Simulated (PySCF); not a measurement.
## C5H7N (SMILES Cn1cccc1): values from several kinds of calculation

```json
[
 {"quantity": "dipole moment", "value": "2.10 D", "level": "B3LYP/def2-TZVP, PySCF", "conditions": "[1]"},
 {"quantity": "dipole moment", "value": "2.11 D", "level": "PBE/def2-TZVP, PySCF", "conditions": "[1]"},
 {"quantity": "highest occupied level", "value": "-5.80 eV", "level": "B3LYP/def2-TZVP, PySCF", "conditions": "[1]"},
 {"quantity": "highest occupied level", "value": "-5.00 eV", "level": "PBE/def2-TZVP, PySCF", "conditions": "[1]"},
 {"quantity": "mean static polarisability", "value": "65.0 bohr³", "level": "B3LYP/def2-TZVP, PySCF", "conditions": "[1]"},
 {"quantity": "mean static polarisability", "value": "66.0 bohr³", "level": "PBE/def2-TZVP, PySCF", "conditions": "[1]"},
 {"quantity": "orbital gap", "value": "6.33 eV", "level": "B3LYP/def2-TZVP, PySCF", "conditions": "[1]"},
 {"quantity": "orbital gap", "value": "4.85 eV", "level": "PBE/def2-TZVP, PySCF", "conditions": "[1]"}
]
```

[1] gas phase, geometry PBE-D3(BJ)/def2-SVP.

Each value carries the errors of the level beside it; levels differ from row to row.
